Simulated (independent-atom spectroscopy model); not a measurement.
Model calculation of the refractive index n = 1 − δ + i β from Henke atomic scattering factors, independent atoms; the tables cover 30 eV to 30 keV.

The intended calculation: Ca₂CrIrO₆, density 6.041 g/cm³, photon energy 2984.3 eV.

Q: This was typed. What does the program do?

```yaml
formula: Ca2CrIrO6
density: 0.6041   # g/cm3
photon_energy: 2984.3   # eV
```

A: It runs and returns δ = 1.166e-05, β = 2.237e-06. The density was typed ten times too small, and δ and β scale with it. The sound input gives δ = 1.166e-04 and β = 2.237e-05.
